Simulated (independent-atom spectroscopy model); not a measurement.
**TlNiF₃: photoelectron survey**

Material: TlNiF₃, density 7.784 g/cm³ (from a DFT-relaxed cell). Simulated without chemical shifts from Dirac-Slater cross sections, dipole angular factors and TPP-2M paths; analyser transmission is flat. The TPP-2M gap parameter is set to 0, which shortens the paths if the solid is an insulator. At this photon energy non-dipole terms are ignored and TPP-2M is extrapolated. Listed are full shells bound by more than 14 eV, with kinetic energy above 150 eV and area above 1 % of the strongest (a doublet is listed only if both partners pass the cuts on binding and kinetic energy, and then whole if its stronger partner passes 1 %); Auger lines and the 2s levels of N, O and F are left out, and shallow levels are bands in real solids.

Conditions: photon energy 2984.3 eV, 90° between source and analyser.

Peaks as binding energy (eV) (assignment, relative intensity): 66.2 (Ni 3p3/2, 4.1), 68.0 (Ni 3p1/2, 2.2), 73.5 (Tl 5p3/2, 7.5), 94.6 (Tl 5p1/2, 3.6), 110.8 (Ni 3s, 4.5), 117.8 (Tl 4f7/2, 19.8), 122.2 (Tl 4f5/2, 15.9), 136.0 (Tl 5s, 3.4), 385.0 (Tl 4d5/2, 51.4), 405.7 (Tl 4d3/2, 36.8), 609.5 (Tl 4p3/2, 34.0), 685.4 (F 1s, 32.6), 720.5 (Tl 4p1/2, 14.6), 846.2 (Tl 4s, 11.7), 852.7 (Ni 2p3/2, 28.1), 870.0 (Ni 2p1/2, 14.7), 1008.6 (Ni 2s, 22.0), 2389.0 (Tl 3d5/2, 100.0), 2485.0 (Tl 3d3/2, 60.8).
